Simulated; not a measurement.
A starting guess for TaRe3:

```
CELL_PARAMETERS angstrom
     -1.93085     1.93085     4.30086
      1.93085    -1.93085     4.30086
      1.93085     1.93085    -4.30086
ATOMIC_POSITIONS crystal
  Re 0.50000 0.50000 0.00000
  Re 0.75000 0.25000 0.50000
  Re 0.25000 0.75000 0.50000
  Ta 0.00000 0.00000 0.00000
```

**Question.** What pressure does the unnamed program at the PBEsol level (PAW) find here?

**Answer.** -11.8 GPa.

**Question.** Cell and atoms are relaxed under the start's symmetry. What changes?

**Answer.** The volume shrinks by 4.3 % and the energy changes by -67 meV/atom; space group I4/mmm. Structure at the end of this first relaxation, on a 12×12×12 k-mesh:
```
CELL_PARAMETERS angstrom
     -1.97104     1.97104     3.95158
      1.97104    -1.97104     3.95158
      1.97104     1.97104    -3.95158
ATOMIC_POSITIONS crystal
  Re 0.50000 0.50000 0.00000
  Re 0.75000 0.25000 0.50000
  Re 0.25000 0.75000 0.50000
  Ta 0.00000 0.00000 0.00000
```

The cell is a constructed one: a structure type filled with these elements; neither database checked (COD, Materials Project) lists it. Whether it is the stable phase at ambient conditions was not checked. The PBEsol relaxation kept the symmetry of its start; its stability against distortions is not shown here. No spin polarisation was allowed. Scalar-relativistic: spin–orbit coupling is off unless named, which matters more the heavier the elements.

Potentials: the earlier of the program's two PAW sets. The files were generated under PBE; for other functionals the program regenerates the frozen cores, and for LDA and PBEsol the local potential too.
